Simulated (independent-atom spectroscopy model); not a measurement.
X-ray reflectivity of GaAs / ZrN / B₄C / MgO

Simulated: specular X-ray reflectivity by Parratt recursion with Névot-Croce roughness and Henke factors; no beam divergence or background; θ is the grazing angle of incidence, not 2θ. Photon energy 10000 eV; layers from the top.

```tsv
layer	density (g/cm³)	thickness (nm)	roughness of its top (nm)
GaAs	4.96	6.29	0.23
ZrN	6.43	26.3	0.88
B₄C	2.49	17	0.75
MgO	3.58	substrate	0.96
```

```
θ (°)  log₁₀ R
 0.07    -0.01
 0.09    -0.01
 0.11    -0.01
 0.13    -0.01
 0.15    -0.01
 0.17    -0.02
 0.19    -0.02
 0.21    -0.03
 0.23    -0.04
 0.25    -0.06
 0.27    -0.14
 0.29    -0.68
 0.31    -1.42
 0.33    -1.14
 0.35    -2.10
 0.37    -1.61
 0.39    -1.68
 0.41    -2.95
 0.43    -2.42
 0.45    -2.00
 0.47    -1.95
 0.49    -2.19
 0.51    -3.17
 0.53    -2.37
 0.55    -1.99
 0.57    -2.12
 0.59    -2.71
 0.61    -3.01
 0.63    -2.61
 0.65    -2.51
 0.67    -2.55
 0.69    -2.81
 0.71    -3.54
 0.73    -3.25
 0.75    -2.82
 0.77    -2.89
 0.79    -3.39
 0.81    -4.15
 0.83    -3.58
 0.85    -3.37
 0.87    -3.36
 0.89    -3.59
 0.91    -4.28
 0.93    -3.93
 0.95    -3.46
 0.97    -3.44
 0.99    -3.76
 1.01    -4.18
 1.03    -3.91
 1.05    -3.69
```

The reflectivity stays below one half from 0.29° on. Away from its ends the grid shows 9 minima deeper than 0.02 in log₁₀ R, and log₁₀ R is -3.7 at 1.05°. Above the critical angle this step would barely resolve the fastest fringes.
